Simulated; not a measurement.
**Formation energy of MoSi2-type RaBr2**

Computed with an electronic-structure code (plane waves, PAW, 600 eV cutoff): PBE, scalar-relativistic, no spin polarisation, Γ-centred 8×8×8 mesh, 0.05 eV Gaussian smearing. The datasets are the program's generated set soft_2.

The structure was built from a prototype; whether the compound forms in it isn't claimed.

It takes space group I4/mmm (No. 139, tetragonal). The conventional cell has a = 4.447 Å, b = 4.447 Å, c = 10.669 Å, α = 90.00°, β = 90.00°, γ = 90.00°. Around Ra (site symmetry 4/mmm) lie 10 Br at 3.57 to 3.65 Å. Around Br (site symmetry 4mm) lie 5 Br at 3.36 to 3.71 Å and 5 Ra at 3.57 to 3.65 Å. (Shells end 15 % past the nearest neighbour.)

The elements were computed in their standard states with the same datasets, cutoff and functional (metals past bismuth relaxed, though not below 94.5 % of their measured volumes, the rest of the way estimated from pressure and bulk modulus). Absolute energies hang on the potentials; compare differences alone.

Energy of the relaxed cell (3 atoms, smearing extrapolated to zero): -20930.641 eV. Elements, in eV/atom: Ra -15358.192, Br -2783.182.

**Question.** What is the formation energy?

**Answer.** [-20930.641 − (1 × -15358.192 + 2 × -2783.182)] / 3 = -2.03 eV/atom, or -196 kJ per mole of atoms.

The value is for 0 K, without zero-point energy. Uncorrected semilocal values for oxides, chalcogenides and halides often miss by tenths of an eV an atom. A negative value shows stability against the elements alone, not against other compounds or structures.

Bader charges against formal ones: Ra +1.55 (+2), Br −0.77 (−1). The cations give up 77 % of the formal charge; Bader charges stay under formal ones because the anions' density reaches into the cations' basins.

Formal charges Ra²⁺, Br⁻ balance and leave closed shells on every ion, so a band insulator is expected, and the gap is 2.84 eV.

Semilocal functionals underestimate band gaps, commonly by a third or more. Spin–orbit coupling, which matters for such heavy elements, is left out.

Wall-clock times with 3 atoms in the input, where recorded: PBE fixed-volume relaxation (7 runs), 27 to 95 s each; PBE single point, 54 s. They ran on 2 threads of Intel Xeon Platinum 8259CL (Skylake/Cascade Lake). Launch command: `dft run input.yaml --threads 2 --pin off --max-ram 3072MiB --backend cpu --events-out ev --progress --plain --runs-dir out`. Each time covers all that its run computed. The hosts were shared, and the program was a development build.
